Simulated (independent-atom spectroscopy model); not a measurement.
Simulated ion backscattering from a thin film (Rutherford cross sections with L'Ecuyer screening, mean atomic weights, no energy loss or resonances); ideal resolution, and atoms about as light as the ion give no peak. Conditions: 2.3 MeV ⁴He ions, scattering angle 160°.

Question: Which composition gives this spectrum?

| energy (keV) | relative intensity |
| --- | --- |
| 1288 | 13.6 |
| 2065 | 100.0 |

In this model the signal per atom, relative to the largest, is 0.0455 for the peak at 1288, 1.00 for the peak at 2065.

A. NdAl
B. NdAl₂
C. Nd₃Al
D. NdAl₃

Answer: D. Assignments: 1288 Al, 2065 Nd. Intensity over signal per atom gives Al 13.6/0.0455 ≈ 300, Nd 100.0/1.00 ≈ 100, in the ratio 3 : 1.
